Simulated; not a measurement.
Relaxed CoPdO2 (usually written PdCoO2; delafossite type, space group R-3m):

```
CELL_PARAMETERS angstrom
      1.40743     0.81258     5.87743
     -1.40743     0.81258     5.87743
      0.00000    -1.62516     5.87743
ATOMIC_POSITIONS crystal
  Pd 0.00000 0.00000 0.00000
  Co 0.50000 0.50000 0.50000
  O  0.11259 0.11259 0.11259
  O  0.88741 0.88741 0.88741
```

In this cell atom 2 (Co, nearest neighbour O at 1.884 Å; its periodic images, 2.81 Å or more away, move with it) is moved by s along Cartesian z, unit vector (0.000, 0.000, 1.000); all other atoms and the cell stay fixed.

Calculation: PBEsol (plane waves to 420 eV, PAW, scalar-relativistic). k mesh 13×13×13 (Γ-centred), Fermi-Dirac smearing 0.05 eV. The energy includes the smearing's −TS. With partly filled bands, energies and forces of such displacements shift with the k mesh and the smearing. CoPdO2 is run without spin polarisation and with no Hubbard U. CoPdO2 was placed on the delafossite prototype, the structure in which this compound is known. CoPdO2 was relaxed with its symmetry unable to fall. The zero of ΔE is the undisplaced structure. The last digit holds for this mesh only.

```
s (Å)   ΔE (meV/cell)
------  -------------
-0.570       withheld
-0.456         2394.7
-0.342         1501.2
-0.228          700.9
-0.114          177.1
0.000             0.0
0.114           177.1
0.228           700.9
0.342          1501.2
0.456          2394.7
0.570        withheld
```

Q: Fit an even polynomial form (powers 2, 4, 6) to the given rows and predict ΔE at s = 0.570.

A: Least squares on the 9 given rows: ΔE = (13790)·s² + (-4614)·s⁴ + (-30460)·s⁶, in meV/cell with s in Å; root-mean-square residual 0.76 meV/cell. At 0.570 the fit gives 2948.6 meV/cell; the calculation gives 3247.4 meV/cell, so the extrapolation is off by -298.8 (-9.2 %). The quadratic term alone would give 4480.4 meV/cell.

(A displaced cell: forces are minus the slopes of the energy, force constants its curvatures, and phonons follow from these.)
